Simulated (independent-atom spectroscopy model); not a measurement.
**X-ray reflectivity of Si₃N₄ / GaN**

Calculated: specular X-ray reflectivity by Parratt recursion with Névot-Croce roughness and Henke factors; no beam divergence or background; θ is the grazing angle of incidence, not 2θ. Photon energy 8047.8 eV; layers from the top.

| layer | density (g/cm³) | thickness (nm) | roughness of its top (nm) |
| --- | --- | --- | --- |
| Si₃N₄ | 2.79 | 13.3 | 0.41 |
| GaN | 6.15 | substrate | 0.36 |

(θ (°), log₁₀ R): (0.100, -0.01), (0.150, -0.01), (0.200, -0.02), (0.250, -0.03), (0.300, -0.11), (0.350, -0.68), (0.400, -1.08), (0.450, -1.49), (0.500, -2.17), (0.550, -3.97), (0.600, -2.78), (0.650, -2.43), (0.700, -2.43), (0.750, -2.65), (0.800, -3.14), (0.850, -4.46), (0.900, -3.90), (0.950, -3.33), (1.000, -3.20), (1.050, -3.30), (1.100, -3.62), (1.150, -4.36), (1.200, -5.41), (1.250, -4.14), (1.300, -3.84), (1.350, -3.82), (1.400, -4.01), (1.450, -4.46), (1.500, -5.80), (1.550, -5.09), (1.600, -4.49), (1.650, -4.33), (1.700, -4.39), (1.750, -4.67), (1.800, -5.32), (1.850, -6.80), (1.900, -5.23), (1.950, -4.87), (2.000, -4.80), (2.050, -4.95)

The reflectivity stays below one half from 0.35° on. Away from its ends the grid shows 5 minima deeper than 0.02 in log₁₀ R, and log₁₀ R is -4.9 at 2.05°.
